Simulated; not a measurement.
Problem. Cs (fcc (Cu type), space group No. 225) is relaxed with DFT-PBE with PAW potentials. What lattice parameters of the conventional cell result?

Solution. a = 7.760 Å.

Space group Fm-3m (fcc (Cu type)). The first step of the workflow began from a Materials Project structure, measured or hypothetical; the Crystallography Open Database files this formula in space group No. 225, but the cells were not matched. It is not the phase usual at ambient conditions (space group No. 229). The PBE relaxation kept the symmetry of its start; its stability against distortions is not shown here. Scalar-relativistic: spin–orbit coupling is off unless named, which matters more the heavier the elements.

Potentials: the later of the program's two PAW sets.
